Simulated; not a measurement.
A run. Input:

Input:
```yaml
crystal:
  lattice:
    - [0.0, 4.224735194, 4.224735194]
    - [4.224735194, 0.0, 4.224735194]
    - [4.224735194, 4.224735194, 0.0]
  atoms:
    - { symbol: Ga, position: [0.625, 0.625, 0.625] }
    - { symbol: Ga, position: [0.125, 0.625, 0.625] }
    - { symbol: Ga, position: [0.625, 0.125, 0.625] }
    - { symbol: Ga, position: [0.625, 0.625, 0.125] }
    - { symbol: Mg, position: [0.25, 0.25, 0.25] }
    - { symbol: Mg, position: [0.0, 0.0, 0.0] }
    - { symbol: O, position: [0.8639342243, 0.8639342243, 0.8639342243] }
    - { symbol: O, position: [0.4081973271, 0.8639342243, 0.8639342243] }
    - { symbol: O, position: [0.8639342243, 0.4081973271, 0.8639342243] }
    - { symbol: O, position: [0.8639342243, 0.8639342243, 0.4081973271] }
    - { symbol: O, position: [0.3860657757, 0.3860657757, 0.3860657757] }
    - { symbol: O, position: [0.8418026729, 0.3860657757, 0.3860657757] }
    - { symbol: O, position: [0.3860657757, 0.8418026729, 0.3860657757] }
    - { symbol: O, position: [0.3860657757, 0.3860657757, 0.8418026729] }
kpoints:
  mp_grid: { grid: [5, 5, 5] }
basis: { xc_grid: 2 }
hamiltonian:
  xc: pbe
  pseudopotentials: { kind: paw }
scf:
  occupations: { method: fixed }
output:
  optics: { e_range: [0.0, 15.0], de: 0.05, sigma: 0.1, bands: { spectra_wanted_up_to: 12 eV } }
```

Output (shortened):

```
output.optics: the spectra are integrated over the Brillouin zone by k·p interpolation around the k-points, where levels, occupations, output.optics.sigma and …
Pseudopotential: Ga, paw, valence charge 13
Pseudopotential: Mg, paw, valence charge 10
Pseudopotential: O, paw, valence charge 6
Functional definition: PBE
Crystal: 14 atoms, lattice volume = 150.809 Å³
Basis set: ecut = 420 eV, 2891 PW (Γ), exchange–correlation on 80×80×80 points (8 copies of the dense FFT grid, shifted against one another)
Bands: 74, of which v1, the nominal top of the filled ones, is band 60 counted from 1 (59 counted from 0)
Symmetry: 48 space group operations
Space group: Fd-3m (ITA 227), of the structure as read, at distance tolerance 5.3e-5 Å
k-points: 10 of 125
SCF iter   1: F=—  HF=-23528.944606 eV  |F-HF|=—  |Δ(HF+E_count)|=         —  Δρ=1.22e-3  dr2=3.97e-3  ethr=1.77e-3  ⟨swp⟩=4.8  Hψ=2610  notcnv=0  defer=113
preconditioner: auto → Resta (q_TF=auto, 2.626 Å⁻¹)
SCF iter   2: F=—  HF=-23528.943989 eV  |F-HF|=—  |Δ(HF+E_count)|=   6.17e-4  Δρ=5.73e-4  dr2=1.01e-3  ethr=3.30e-6  ⟨swp⟩=2.0  Hψ=1462  notcnv=0  defer=118
SCF iter   3: F=—  HF=-23528.944059 eV  |F-HF|=—  |Δ(HF+E_count)|=   6.97e-5  Δρ=2.77e-4  dr2=1.82e-4  ethr=8.42e-7  ⟨swp⟩=2.0  Hψ=924  notcnv=0  defer=118
SCF iter   4: F=—  HF=-23528.944079 eV  |F-HF|=—  |Δ(HF+E_count)|=   1.99e-5  Δρ=8.88e-5  dr2=9.76e-6  ethr=1.52e-7  ⟨swp⟩=2.0  Hψ=1112  notcnv=0  defer=103
SCF iter   5: F=—  HF=-23528.943972 eV  |F-HF|=—  |Δ(HF+E_count)|=   1.06e-4  Δρ=4.16e-5  dr2=2.26e-6  ethr=8.13e-9  ⟨swp⟩=2.0  Hψ=1243  notcnv=0  defer=78
SCF iter   6: F=—  HF=-23528.943976 eV  |F-HF|=—  |Δ(HF+E_count)|=   4.35e-6  Δρ=1.25e-5  dr2=1.20e-7  ethr=1.89e-9  ⟨swp⟩=2.0  Hψ=1195  notcnv=0  defer=80
SCF iter   7: F=—  HF=-23528.943977 eV  |F-HF|=—  |Δ(HF+E_count)|=   8.62e-8  Δρ=5.97e-6  dr2=4.10e-8  ethr=1.00e-10  ⟨swp⟩=2.0  Hψ=1236  notcnv=0  defer=80
SCF iter   8: F=—  HF=-23528.943977 eV  |F-HF|=—  |Δ(HF+E_count)|=   2.93e-8  Δρ=1.12e-6  dr2=1.30e-9  ethr=3.42e-11  ⟨swp⟩=2.0  Hψ=1242  notcnv=0  defer=81
SCF iter  10: F=-23528.943977 eV  HF=-23528.943977 eV  |F-HF|=7.28e-12  |Δ(HF+E_count)|=  2.91e-11  Δρ=4.59e-8  dr2=2.67e-12  ethr=1.00e-12  ⟨swp⟩=10.4  Hψ=3070  notcnv=0
SCF 1 converged in 10 iterations: F = -23528.943977 eV  dr2 = 2.67e-12
NSCF: frozen V_eff on 10 k-points
Optics k sum: 0 of 10 k-points
Optics k sum: 1 of 10 k-points
Optics k sum: 2 of 10 k-points
Optics k sum: 3 of 10 k-points
Optics k sum: 4 of 10 k-points
Optics k sum: 5 of 10 k-points
Optics k sum: 6 of 10 k-points
Optics k sum: 7 of 10 k-points
Optics k sum: 8 of 10 k-points
Optics k sum: 9 of 10 k-points
Optics k sum: 10 of 10 k-points
Optics k sum: 0 of 10 k-points
Optics k sum: 1 of 10 k-points
Optics k sum: 2 of 10 k-points
Optics k sum: 3 of 10 k-points
Optics k sum: 4 of 10 k-points
Optics k sum: 5 of 10 k-points
Optics k sum: 6 of 10 k-points
Optics k sum: 7 of 10 k-points
Optics k sum: 8 of 10 k-points
Optics k sum: 9 of 10 k-points
Optics k sum: 10 of 10 k-points
NSCF: frozen V_eff on 1 k-points
NSCF: frozen V_eff on 1 k-points
NSCF: frozen V_eff on 1 k-points
NSCF: frozen V_eff on 1 k-points
output.optics: what the bands over the 103 summed would add to eps1, eps2 and the energy-loss function is held between a lower and an upper bound (8 Lanczos …
SCF converged after 10 iterations
Free energy (F): -23528.943977 eV
Harris-Foulkes:  -23528.943977 eV  (|F-HF|=7.28e-12)
Internal energy: -23528.943977 eV  (E = F + TS)
E sigma→0 (E₀):  -23528.943977 eV
Fermi energy:    7.168263 eV
--- Per-component energies (eV) ---
  E_band       = -754.284152
  E_kinetic    = 2025.553686
  E_local      = -13082.797563  (includes V_loc(G=0)·N_el)
  E_nonlocal   = 2308.745257
  E_hartree    = 5553.804192
  E_xc         = -920.693118
  E_vxc        = -1057.085869  (∫ρ·V_xc dr)
  E_paw        = -9846.346288  (= ΣΔE_a)
  E_vpaw       = -2056.327500  (= ΣTr[D̂ρ^β])
  E_aug_tail   = 0.019415  (compensation charges beyond the density's cutoff)
  E_ewald      = -9567.229557
  E_smearing   =  0.000000  (= −TS)
  E_closure    = 0.000000  (closes the sum)
  Σ components = -23528.943977   (vs F -23528.943977, Δ=0.00e0)
  [band-id]    e_kinetic+e_local+e_nonlocal+2·e_hartree+e_vxc+e_vpaw+e_augmentation_tail = -754.284191   (vs E_band -754.284152, Δ=-3.85e-5)
--- Band table (eV; the first three rows and the last of 10) ---
  k-point 0: bands = ["-65.1420", "-65.1417", "-31.9044", "-31.9044", "-31.9044", "-31.9028", "-31.9028", "-31.9028", "-10.8839", "-9.4908", "-9.3805", "-9.3805", "-9.3805", "-9.1385", "-9.1385", "-9.1385", "-5.2455", "-5.2263", "-5.2263", "-5.0828", …
  k-point 1: bands = ["-65.1419", "-65.1418", "-31.9045", "-31.9045", "-31.9044", "-31.9028", "-31.9027", "-31.9027", "-10.7851", "-9.6034", "-9.3746", "-9.3746", "-9.3697", "-9.1875", "-9.1503", "-9.1503", "-5.2183", "-5.2012", "-5.2012", "-5.0837", …
  k-point 2: bands = ["-65.1419", "-65.1418", "-31.9046", "-31.9046", "-31.9044", "-31.9028", "-31.9026", "-31.9026", "-10.5529", "-9.8764", "-9.3637", "-9.3637", "-9.3511", "-9.2468", "-9.1706", "-9.1706", "-5.1707", "-5.1707", "-5.1627", "-5.0849", …
  k-point 9: bands = ["-65.1419", "-65.1418", "-31.9048", "-31.9047", "-31.9039", "-31.9033", "-31.9025", "-31.9024", "-10.3418", "-10.0117", "-9.4801", "-9.4317", "-9.2886", "-9.2095", "-9.1979", "-9.1960", "-5.1309", "-5.1191", "-5.1019", "-5.0922", …
```

Cost: very roughly 2.8 core-minutes on shared cores.

Symmetry was held in the PBE relaxation. Spin–orbit coupling is left out wherever it is not named.

Potentials: the later of the program's two PAW sets.

The program is a plane-wave DFT code.
